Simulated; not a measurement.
Clean, relaxed (001) surface of Y2C, space group R-3m (No. 166) (top face towards +c; atoms held fixed, by place in the list: 1, 2, 3):

```
CELL_PARAMETERS angstrom
3.60713 0.00000 0.00000
-1.80356 3.12387 0.00000
0.00000 0.00000 25.83198
ATOMIC_POSITIONS crystal
Y 0.00000 0.00000 0.32905
C 0.66667 0.33333 0.38117
Y 0.33333 0.66667 0.43329
Y 0.66667 0.33333 0.56342
C 0.33333 0.66667 0.61963
Y 0.00000 0.00000 0.66679
```

All numbers below come from DFT PBE, scalar-relativistic, plane waves, PAW. Settings: cutoff 420 eV, Γ-centred mesh 9×9×1 on the computed 6-atom cell, Gaussian smearing of 0.10 eV; no spin polarisation. A dipole correction removes the field between periodic images along c.

E_ads counts from the clean slab and the free adsorbate (spin-polarised where it has unpaired electrons); negative means bound. Heights count from the highest slab atom after relaxation. Δp counts per cell along +c. With the adsorbate the cell is lengthened along c to keep the vacuum.

An adsorbate (one adsorbate per 11.3 Å²) relaxed from the hollow (Y-Y-Y) at (0.67, 0.33) site binds with -5.09 eV, its anchoring atom 0.51 Å over the highest slab atom; the slab's dipole changes by -0.097 e·Å and the work function by +1.53 eV.

**Question.** Which adsorbate is it? It is a single non-metal or semimetal atom.

**Answer.** N (atom). Other answers can fit too; this one was computed.

Each end is the local minimum or symmetric point that its start leads to.

Spin polarisation was left out, and a magnetic state may lie lower. 

Wall times, where recorded: PBE single point, 44 s on one thread (processor not recorded); PBE cell relaxation (3 atoms), 68 s on one thread of Intel Xeon Platinum 8488C (Sapphire Rapids); PBE relaxation (4 runs, 6 to 7 atoms), 57 s to 7.2 min each on one thread (processor not recorded). Each time covers all that its run computed. Some hosts were shared, so the times are rough. The program was a development build.
